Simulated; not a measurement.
TePt:
```
CELL_PARAMETERS angstrom
      1.98982     1.14882     6.87416
     -1.98982     1.14882     6.87416
      0.00000    -2.29764     6.87416
ATOMIC_POSITIONS crystal
  Te 0.90424 0.90424 0.90424
  Te 0.09576 0.09576 0.09576
  Pt 0.63066 0.63066 0.63066
  Pt 0.36934 0.36934 0.36934
```

Relaxed with r²SCAN. Special points in fractions of this cell's reciprocal vectors: Γ (0.000, 0.000, 0.000); T (0.500, 0.500, 0.500); H2 (0.815, 0.185, 0.500); H0 (0.500, -0.185, 0.185); L (0.500, 0.000, 0.000); S0 (0.343, -0.343, 0.000); S2 (0.657, 0.000, 0.343); F (0.500, 0.000, 0.500).

Task: List the band energies nearest the Fermi level at these points for plane-wave PAW r²SCAN.

Result: In eV from the Fermi level; about four levels below and three above (degenerate sets whole), none deeper than 8.9 eV; points with the same levels are listed once.

| k | below | above |
|---|---|---|
| Γ | -3.12 -3.12 -2.11 -2.11 -1.82 | 0.67 0.82 0.82 |
| T | -2.09 -2.09 -1.75 -1.69 | 1.27 1.27 2.19 2.19 |
| H2 | -2.16 -1.31 -1.29 -0.48 | 1.26 3.52 3.57 |
| L | -2.62 -2.07 -1.96 -1.08 | 0.29 1.56 2.15 |
| S0 | -2.18 -1.56 -0.89 -0.77 | 1.31 3.26 4.09 |
| F | -1.91 -1.61 -1.27 -1.25 | 2.52 3.81 5.04 |

Space group R-3m. The first step of the workflow began from a Materials Project structure, measured or hypothetical; the Crystallography Open Database files this formula in space group No. 166, but the cells were not matched. Its standing as an ambient phase is unchecked. The cell was relaxed with r²SCAN under the symmetry of its start; whether a distortion lowers the energy is not shown. No spin polarisation was allowed. A crystal of weakly bound layers computed without a dispersion correction: the cell and the soft elastic constants depend strongly on that. Spin–orbit coupling is left out wherever it is not named.

Potentials: the earlier of the program's two PAW sets. The files were generated under PBE; for other functionals the program regenerates the frozen cores, and for LDA and PBEsol the local potential too.
